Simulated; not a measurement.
## MnGe$_{2}$N$_{4}$ as a free-standing sheet: computed properties

MnGe₂N₄:
```xyz
7
Lattice="3.0436 0.0000 0.0000 -1.5218 2.6358 0.0000 0.0000 0.0000 40.0000" Properties=species:S:1:pos:R:3 pbc="T T F"
N      0.0000     1.7572    16.5090
Ge     1.5218     0.8786    17.1266
N      1.5218     0.8786    19.0053
Mn     0.0000     0.0000    20.0000
N      0.0000     1.7572    20.9947
Ge     0.0000     1.7572    22.8734
N      1.5218     0.8786    23.4910
```
The run is spin-polarised; directions of the spins, atom by atom: 0 0 0 ↑ 0 0 0.
The layer is periodic in x and y and isolated along z.

Method: the unnamed program at the PBE level (PAW). Lattice and atoms are relaxed at this level; other levels are named.

### Structure

```
Item                                         Value
-------------------------------------  -----------
In-plane lattice                       a = 3.044 Å
Distance between the outermost nuclei       6.98 Å
```

### Electronic structure

```
Property                                                                                                     Result
--------------------------------------------------------------------------  ---------------------------------------
Band gap                                                                                         0.70 eV (indirect)
Valence-band maximum                                                        on the Γ–M line, 28 % of the way from Γ
Conduction-band minimum                                                                                        at M
Ionisation potential (Kohn–Sham)                                                                            6.23 eV
Electron affinity (Kohn–Sham)                                                                               5.53 eV
Electron effective mass, in the valley at M                                          0.51 along x, 3.7 along y (mₑ)
Hole effective mass, in the valley on the Γ–M line, 28 % of the way from Γ            2.7 along x, 2.0 along y (mₑ)
```

### Magnetism

```
Item                      Result
--------------  ----------------
Magnetic order     ferromagnetic
Net moment      0.43 μB per atom
```

Space group P-3m1 (MA2Z4 (octahedral core, outer Z over the far inner Z)-type). The layer was typed in or built on a layer type; whether it exists free-standing was not checked. The PBE relaxation kept the symmetry of its start; its stability against distortions is not shown here. The final state is ferromagnetic, chosen from 2 collinear starts compared on coarse meshes (ties went to the first, and starts can fall back to one state). It is not the ground state: at the same geometry, a striped antiferromagnetic order in a doubled cell comes out slightly lower in energy in PBE, with a wider gap (0.88 eV on its k-mesh). All properties above are those of the ferromagnetic state. No Hubbard U is applied. Spin–orbit coupling is left out wherever it is not named.

Potentials: the later of the program's two PAW sets.
